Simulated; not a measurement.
SiB2W2 (Cmmm), relaxed with PBEsol (plane waves, PAW): a = 3.048 Å, b = 11.179 Å, c = 3.118 Å, α = 90.00°, β = 90.00°, γ = 90.00°.

* **ΔH_f (eV/atom)**: -0.24

Question: The same phase is relaxed and computed with r²SCAN in the same code. What are the cell and these values now?

Answer: a = 3.053 Å, b = 11.169 Å, c = 3.129 Å, α = β = γ = 90.00°.

ΔH_f (eV/atom): -0.14

Typed or built starts, not in the databases checked: SiB2W2, Cmmm (Si on 2a, W on 4j, B on 4i). All cells were relaxed under the symmetry of their starts (and spin orders); stability against distortions was not tested throughout. Named crystals with no word on spin ran without spin polarisation. Spin–orbit coupling is left out wherever it is not named.

Potentials: the earlier of the program's two PAW sets. The files were generated under PBE; for other functionals the program regenerates the frozen cores, and for LDA and PBEsol the local potential too.

The program is a plane-wave DFT code.

Formation energies count from the lowest solids of the elements computed at the same level, not from gases.
